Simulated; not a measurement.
A run. Input:

Input:
```yaml
crystal:
  lattice:
    - [3.0247060396, 0.0, 0.0]
    - [-1.5123530198, 2.6194722692, 0.0]
    - [0.0, 0.0, 3.2242920326]
  atoms:
    - { symbol: Ti, position: [0.0, 0.0, 0.0] }
    - { symbol: B, position: [0.3333333333, 0.6666666667, 0.5] }
    - { symbol: B, position: [0.6666666667, 0.3333333333, 0.5] }
kpoints:
  mp_grid: { grid: [15, 15, 13] }
hamiltonian:
  xc: r2scan
  pseudopotentials: { paw: { folder: ./paw }, kind: paw }
scf:
  occupations: { method: gaussian, width: 0.05 }
relax:
  f_tol: 0.002
  max_steps: 60
  cell: { stress_tol: 0.03 }
output: { eigenvalues: true }
```

Output (shortened):

```
Pseudopotential: Ti, paw, valence charge 12
Pseudopotential: B, paw, valence charge 3
Functional definition: r2SCAN
Crystal: 3 atoms, lattice volume = 25.546 Å³
Basis set: ecut = 500 eV, 647 PW (Γ), exchange–correlation on 96×96×96 points (64 copies of the dense FFT grid, shifted against one another)
Bands: 13, of which v1, the nominal top of the filled ones, is band 9 counted from 1 (8 counted from 0)
Symmetry: 24 space group operations
Space group: P6/mmm (ITA 191), of the structure as read, at distance tolerance 2.9e-5 Å
k-points: 189 of 2925
SCF iter   1: F=—  HF=-2821.801602 eV  |F-HF|=—  |Δ(HF+E_count)|=         —  Δρ=1.08e-1  dr2=4.58e0  dr2_τ=5.52e-1  ethr=3.10e-3  ⟨swp⟩=4.7  Hψ=11767  notcnv=0
preconditioner: auto → none
SCF iter   2: F=—  HF=-2821.462786 eV  |F-HF|=—  |Δ(HF+E_count)|=   3.39e-1  Δρ=9.40e-2  dr2=3.05e0  dr2_τ=2.42e-1  ethr=3.10e-3  ⟨swp⟩=3.4  Hψ=7253  notcnv=0  defer=2
SCF iter   3: F=—  HF=-2820.839411 eV  |F-HF|=—  |Δ(HF+E_count)|=   6.23e-1  Δρ=1.77e-2  dr2=9.13e-2  dr2_τ=2.91e-3  ethr=3.10e-3  ⟨swp⟩=2.9  Hψ=6435  notcnv=0  defer=2
SCF iter   4: F=—  HF=-2820.844879 eV  |F-HF|=—  |Δ(HF+E_count)|=   5.47e-3  Δρ=9.72e-3  dr2=3.28e-2  dr2_τ=1.41e-3  ethr=5.07e-4  ⟨swp⟩=2.7  Hψ=5447  notcnv=0  defer=2
SCF iter   5: F=—  HF=-2820.838857 eV  |F-HF|=—  |Δ(HF+E_count)|=   6.02e-3  Δρ=3.46e-3  dr2=4.19e-3  dr2_τ=5.71e-5  ethr=1.82e-4  ⟨swp⟩=2.0  Hψ=3532  notcnv=0  defer=2
SCF iter   6: F=—  HF=-2820.838027 eV  |F-HF|=—  |Δ(HF+E_count)|=   8.30e-4  Δρ=6.64e-4  dr2=1.58e-4  dr2_τ=1.93e-6  ethr=2.33e-5  ⟨swp⟩=2.1  Hψ=3542  notcnv=0  defer=2
SCF iter   7: F=—  HF=-2820.838001 eV  |F-HF|=—  |Δ(HF+E_count)|=   2.61e-5  Δρ=6.92e-5  dr2=1.77e-6  dr2_τ=1.44e-8  ethr=8.80e-7  ⟨swp⟩=2.9  Hψ=3985  notcnv=0  defer=2
SCF iter   8: F=—  HF=-2820.837999 eV  |F-HF|=—  |Δ(HF+E_count)|=   2.60e-6  Δρ=9.08e-6  dr2=2.00e-8  dr2_τ=9.13e-10  ethr=5.56e-10  ⟨swp⟩=3.2  Hψ=10196  notcnv=0
SCF iter   9: F=-2820.837999 eV  HF=-2820.837999 eV  |F-HF|=1.58e-8  |Δ(HF+E_count)|=  8.73e-10  Δρ=6.83e-6  dr2=1.77e-8  dr2_τ=5.35e-10  ethr=1.11e-10  ⟨swp⟩=2.0  Hψ=7358  notcnv=0
SCF 1 converged in 9 iterations: F = -2820.837999 eV  dr2 = 1.77e-8
relax step   1: F+E_penalty+E_count = -2820.83799870 eV  Δ(F+E_penalty+E_count) = +0.000e0 eV  max|allowed force component| = 1.727e-16 eV/Å  Δτ_max = 0.0000 Å  P = -0.006 GPa  Ω = 25.546 Å³  (9 SCF iters, dr2 threshold 1.00e-7 eV, accepted)
Crystal: 3 atoms, lattice volume = 25.546 Å³
iter 1 solved again at ethr=4.25e-9 eV; its pass at ethr=3.10e-3 eV (dr2=7.64e-7 eV) is discarded
SCF iter   1: F=—  HF=-2820.837999 eV  |F-HF|=—  |Δ(HF+E_count)|=         —  Δρ=6.84e-6  dr2=1.78e-8  dr2_τ=5.43e-10  ethr=4.25e-9  ⟨swp⟩=3.4  Hψ=19533  notcnv=0
preconditioner: auto → none
SCF iter   2: F=—  HF=-2820.837999 eV  |F-HF|=—  |Δ(HF+E_count)|=  9.71e-10  Δρ=6.49e-6  dr2=1.47e-8  dr2_τ=1.14e-9  ethr=9.89e-11  ⟨swp⟩=2.0  Hψ=3965  notcnv=0
SCF iter   3: F=—  HF=-2820.837999 eV  |F-HF|=—  |Δ(HF+E_count)|=   3.42e-9  Δρ=8.26e-7  dr2=8.73e-11  dr2_τ=4.49e-12  ethr=8.16e-11  ⟨swp⟩=2.7  Hψ=3580  notcnv=0
SCF iter   4: F=-2820.837999 eV  HF=-2820.837999 eV  |F-HF|=4.55e-13  |Δ(HF+E_count)|=  5.64e-11  Δρ=6.27e-8  dr2=4.07e-13  dr2_τ=1.80e-13  ethr=1.00e-12  ⟨swp⟩=5.3  Hψ=9327  notcnv=0
SCF 2 converged in 4 iterations: F = -2820.837999 eV  dr2 = 4.07e-13
relax step   2: F+E_penalty+E_count = -2820.83799872 eV  Δ(F+E_penalty+E_count) = -1.177e-8 eV  max|allowed force component| = 1.542e-16 eV/Å  Δτ_max = 0.0000 Å  P = -0.007 GPa  Ω = 25.546 Å³  stress off target by 2.89e-2 GPa  SCF on the basis re-selected at …
basis re-selected at this cell: Δ(F+E_penalty+E_count) = -1.177e-8 eV, ΔP = -0.001 GPa vs the last step
the relaxation is at rest under the 24 symmetry operations that the run kept from its start: a minimum is not shown …
SCF converged after 4 iterations
Stability not checked: this state was not tested for a lower state beside it, because too few of the mixer's solves of this state at the end of the SCF gave a …
Free energy (F): -2820.837999 eV
Harris-Foulkes:  -2820.837999 eV  (|F-HF|=4.55e-13)
Internal energy: -2820.837675 eV  (E = F + TS)
E sigma→0 (E₀):  -2820.837837 eV
Entropy (-TS):   -0.000324 eV (-0.108 meV/atom)
Fermi energy:    15.312573 eV
--- Per-component energies (eV) ---
  E_band       = -109.093074
  E_kinetic    = 383.540829
  E_local      = -834.548382  (includes V_loc(G=0)·N_el)
  E_nonlocal   = 74.532768
  E_hartree    = 342.715329
  E_xc         = -178.821369
  E_vxc        = -248.057543  (∫ρ·V_xc dr)
  E_paw        = -1209.807984  (= ΣΔE_a)
  E_vpaw       = -184.350361  (= ΣTr[D̂ρ^β])
  E_aug_tail   = -0.000024  (compensation charges beyond the density's cutoff)
  E_vtau       = 14.358995  (kinetic-family band-sum trace: ∫τ·v_τ [+ j·A + Jᵃ·Aᵃ] dr)
  E_ewald      = -1398.158501
  E_core_change = -0.290341  (= ΣΔE_core)
  E_smearing   = -0.000324  (= −TS)
  E_closure    = 0.000000  (closes the sum)
  Σ components = -2820.837999   (vs F -2820.837999, Δ=0.00e0)
  [band-id]    e_kinetic+e_local+e_nonlocal+2·e_hartree+e_vxc+e_vpaw+e_augmentation_tail+e_vtau = -109.093060   (vs E_band -109.093074, Δ=1.39e-5)
--- Forces (eV/Å), atoms counted from 1 ---
  atom   1  Ti     0.00000000     0.00000000     0.00000000
  atom   2  B      0.00000000     0.00000000     0.00000000
  atom   3  B      0.00000000     0.00000000     0.00000000
  max |Σ_I F_I| component: 3.70e-17 eV/Å
--- Stress (GPa, compression-positive) ---
       -0.024951       0.000000       0.000000
        0.000000      -0.024951       0.000000
        0.000000       0.000000       0.028882
  P = ⅓ Tr σ = -0.0070 GPa (-0.070 kbar)
--- Band table (eV; the first three rows and the last of 189) ---
  k-point 0: bands = ["-44.1045", "-19.4030", "-19.0794", "-19.0794", "0.7659", "12.5195", "12.5195", "12.7040", "13.0900", "17.2984", "17.2984", "19.1600", "19.1600"]
  k-point 1: bands = ["-44.1036", "-19.4153", "-19.0784", "-19.0784", "0.8482", "11.8076", "12.5854", "12.5854", "13.8995", "17.0797", "17.0797", "19.0142", "19.0142"]
  k-point 2: bands = ["-44.1013", "-19.4492", "-19.0757", "-19.0757", "1.0876", "10.6970", "12.7817", "12.7817", "14.7736", "16.5896", "16.5896", "18.6032", "18.6032"]
  k-point 188: bands = ["-44.0258", "-19.4936", "-19.3463", "-19.3463", "6.0488", "6.0488", "9.1157", "11.8475", "11.8475", "17.9424", "19.5789", "19.5789", "20.1005"]
--- Relaxed structure (1 steps of the walk, 1 accepted, 1 SCFs on fresh bases) ---
  F+E_penalty+E_count = -2820.83799872 eV   max|allowed force component| = 1.542e-16 eV/Å   (the final SCF, on the basis selected at the relaxed cell)
  cell:  # Å, volume = 25.5465 Å³
    - [3.0247060395573797, 0.0, 0.0]
    - [-1.5123530197786899, 2.61947226923691, 0.0]
    - [0.0, 0.0, 3.2242920326]
  atoms:
    - { symbol: Ti, position: [0.0, 0.0, 0.0] }
    - { symbol: B, position: [0.33333333333333326, 0.6666666666666665, 0.5] }
    - { symbol: B, position: [0.6666666666666666, 0.33333333333333326, 0.5] }
```

Cost: about 10 core-seconds (a rough figure) on shared cores.

The r²SCAN relaxation kept the symmetry of its start. No spin polarisation was allowed.

Potentials: the earlier of the program's two PAW sets. The files were generated under PBE; for other functionals the program regenerates the frozen cores, and for LDA and PBEsol the local potential too.

The program is a plane-wave DFT code.
